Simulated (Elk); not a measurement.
An Elk run on CoIr with settings drawn from a wide range, so not all are converged; totals and levels move with the basis, and no second program has checked them. Level of theory: DFT, AM05, all-electron APW+lo, Dirac cores, scalar-relativistic bands in Elk 11.2.3 with local patches. Elk's input is in atomic units.

Command: `OMP_NUM_THREADS=1 elk` The run took 0.03 s on 1 thread of Arm Neoverse N1, on a shared host, peak memory 0.04 GiB.

```
tasks
  0
  110
  115
  15
  10

xctype
  30

rgkmax
  9

gmaxvr
  16

lmaxapw
  9

lmaxo
  8

lmaxi
  3

nrmtscf
  2.5

nempty
  8

epspot
  1e-06

epsengy
  1e-05

maxscl
  60

swidth
  0.002

stype
  1

lradstp
  4

mixtype
  1

hmaxvr
  6

nxlo
  2

reducebf
  0.5

spinpol
  .true.

tforce
  .false.

sppath
  './'

avec
  4.98602655545 0.00000000000 0.00000000000
  -2.49301327772 4.31802566097 0.00000000000
  0.00000000000 0.00000000000 7.64786284590

atoms
  2
  'Co.in'
  1
  0.000000000000 0.000000000000 0.000000000000   0.000 0.000 -0.500
  'Ir.in'
  1
  0.666666666667 0.333333333333 0.500000000000   0.000 0.000 0.000

ngridk
  11 11 7

wplot
  120 100 1
  -0.55 0.3
```

Muffin-tin radii in the species files: Co 1.79, Ir 2.10 bohr.

Structure from Materials Project entry mp-1226007 (possibly hypothetical), not relaxed further. The listed cell was then made from it by scaling, straining or moving an atom.

Q: What does the run give?

A: It refused before any iteration.
```
Error(init0): requested spin-polarised run with spin-unpolarised
 exchange-correlation functional
```
